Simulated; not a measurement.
Fe11Si5:
```yaml
crystal:
  lattice:
    - [5.53561, 0.00000, 0.00000]
    - [0.00000, 5.53561, 0.00000]
    - [0.00000, 0.00000, 5.53561]
  atoms:
    - { symbol: Fe, position: [0.25286, 0.74714, 0.74714] }
    - { symbol: Fe, position: [0.74714, 0.25286, 0.25286] }
    - { symbol: Fe, position: [0.25286, 0.25286, 0.74714] }
    - { symbol: Fe, position: [0.74714, 0.74714, 0.25286] }
    - { symbol: Fe, position: [0.74714, 0.25286, 0.74714] }
    - { symbol: Fe, position: [0.25286, 0.74714, 0.25286] }
    - { symbol: Fe, position: [0.74714, 0.74714, 0.74714] }
    - { symbol: Fe, position: [0.25286, 0.25286, 0.25286] }
    - { symbol: Fe, position: [0.50000, 0.00000, 0.00000] }
    - { symbol: Fe, position: [0.00000, 0.50000, 0.00000] }
    - { symbol: Fe, position: [0.00000, 0.00000, 0.50000] }
    - { symbol: Si, position: [0.50000, 0.50000, 0.50000] }
    - { symbol: Si, position: [0.00000, 0.50000, 0.50000] }
    - { symbol: Si, position: [0.50000, 0.00000, 0.50000] }
    - { symbol: Si, position: [0.50000, 0.50000, 0.00000] }
    - { symbol: Si, position: [0.00000, 0.00000, 0.00000] }
```

Relaxed with r²SCAN. The run started spin-polarised and ended ferromagnetic.

Question: Tabulate the valence density and the electron localisation function along the shortest Fe–Si contact (2.37 Å), r²SCAN (plane waves, PAW).

Answer: 

```csv
distance from Fe (Å),density (e/Å³),ELF
0.24,24.38,0.81
0.36,15.69,0.71
0.47,8.87,0.59
0.59,4.54,0.46
0.71,2.11,0.35
0.83,0.98,0.26
0.95,0.62,0.24
1.07,0.49,0.30
1.18,0.44,0.44
1.30,0.43,0.57
1.42,0.44,0.62
1.54,0.44,0.60
1.66,0.41,0.51
1.78,0.34,0.35
1.90,0.24,0.22
2.01,0.15,0.17
2.13,0.09,0.24
```

The density is the valence pseudo-density with augmentation charge, so density and ELF within about 1 Å of a nucleus are not all-electron values.

Space group Pm-3m. The workflow started from a Materials Project entry (that database holds measured and hypothetical structures alike); the Crystallography Open Database copy checked does not list it. Its standing as an ambient phase is unchecked. The cell was relaxed with r²SCAN under the symmetry of its start; its stability against distortions is not shown here. Spin order of the final state: ferromagnetic, the only order run, not a proven ground state. Other orbital occupations within this spin state were not tried.

Potentials: the later of the program's two PAW sets.
